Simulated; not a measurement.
**From formation energies to a reaction energy: Zn3Se**

The calculation used an electronic-structure code, DFT PBE, scalar-relativistic, plane waves, PAW. Settings: cutoff 420 eV, Γ-centred meshes spaced at most about 0.3 Å⁻¹, and about 0.25 Å⁻¹ or finer for metals (2π included), Gaussian smearing. No spin polarisation.

The zero of energy is the elements' standard structures at the same level; no fitted shifts are applied.

All energies are static (0 K, no zero-point motion). The reference form of Se is held partly by dispersion forces, which this level lacks.

A trial structure of Zn3Se (reached from: AgTe3 type (Im-3m); relaxed: space group Im-3m (No. 229), a = 5.418 Å) has a formation energy of 0.125 eV/atom. At its composition the lowest mixture among the elements and 2 reference phases computed alike (others may be missing) consists of these:

| phase | source | ΔE_f (eV/atom) |
| --- | --- | --- |
| Zn (solid) | element | -0.004 |
| ZnSe (F-43m) | Materials Project | -0.713 |

The lowest database cell of Zn (-0.004) lies slightly below the reference, hence the non-zero entry.

Problem. Write the balanced decomposition and find its energy per atom, per formula unit and per mole of formula units.

Solution. Balancing Zn and Se gives Zn3Se → 2 Zn + ZnSe. The left side holds 4 atoms, and the products take 2/4 (Zn) and 2/4 (ZnSe) of them. The mixture therefore lies at 2/4 × (-0.004) + 2/4 × (-0.713) = -0.359 eV/atom. The reaction energy is -0.359 − (0.125) = -0.484 eV/atom. Times 4 atoms that is -1.936 eV per Zn3Se, and times 96.485 it is -187 kJ per mole of Zn3Se. Decomposition is downhill, so the trial structure is unstable against this mixture.
